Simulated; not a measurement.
Q: Monolayer Nb2NTe2 (M2XT2 MXene (fcc sites)-type, P-3m1 in the vacuum cell, 5 atoms) is relaxed with r²SCAN+D4 (plane waves, PAW). What in-plane lattice and thickness result?

A: a = 3.432 Å; 6.14 Å between the outermost nuclei.

Electronic character: metallic. Work function: 4.25 eV. Gap with spin–orbit coupling: none. Bader charges: Te -0.54, Nb +1.40, N -1.72 e.

The layer was typed in or built on a layer type; whether it exists free-standing was not checked. The r²SCAN+D4 relaxation kept the symmetry of its start; its stability against distortions is not shown here. The workflow began spin-polarised and lost its moments. Scalar-relativistic: spin–orbit coupling is off unless named, which matters more the heavier the elements.

Potentials: the later of the program's two PAW sets.
